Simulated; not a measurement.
**Tl₄Sn₃ and its competing phases**

Level of theory: DFT PBE, scalar-relativistic, plane waves, PAW. Settings: cutoff 420 eV, Γ-centred meshes spaced at most about 0.3 Å⁻¹, and about 0.25 Å⁻¹ or finer for metals (2π included), Gaussian smearing. No spin polarisation.

The zero of energy is the elements' standard structures at the same level; no fitted shifts are applied. The references include grey tin.

These are static total energies at zero pressure. These runs have no spin–orbit coupling, which can matter for Tl.

The competitors are the elements and 4 reference phases of this chemical system (from databases or known types: Tl3Sn, Tl4Sn, TlSn, TlSn3), relaxed at the same level; other known phases may be missing.

The candidate was reached from: random cell.

```cif
data_structure
_symmetry_space_group_name_H-M 'P6/mmm'
_symmetry_Int_Tables_number 191
_cell_length_a 6.3397
_cell_length_b 6.3397
_cell_length_c 8.6642
_cell_angle_alpha 90.000
_cell_angle_beta 90.000
_cell_angle_gamma 120.000
_cell_volume 301.58
loop_
_atom_site_label
_atom_site_type_symbol
_atom_site_symmetry_multiplicity
_atom_site_Wyckoff_symbol
_atom_site_fract_x
_atom_site_fract_y
_atom_site_fract_z
_atom_site_occupancy
Tl1 Tl 4 h 0.33333 0.66667 0.81002 1
Sn1 Sn 3 g 0.50000 0.00000 0.50000 1
```

**Question.** Is it stable, and against what?

**Answer.** Not stable. Its formation energy is 0.213 eV/atom. The lowest competing mixture at this composition is this:

```csv
phase,space group,source,share of atoms,ΔE_f (eV/atom)
Tl,-,element,0.5714,-0.0058
Sn,-,element,0.4286,0.000
```

The lowest database cell of Tl (-0.0058) lies slightly below the reference, hence the non-zero entry.

The mixture lies at -0.003 eV/atom, and the candidate lies 0.22 eV/atom above it. The candidate matches no cell in the subsets of the Crystallography Open Database and the Materials Project at hand. The margin is far too high for a likely synthesis.
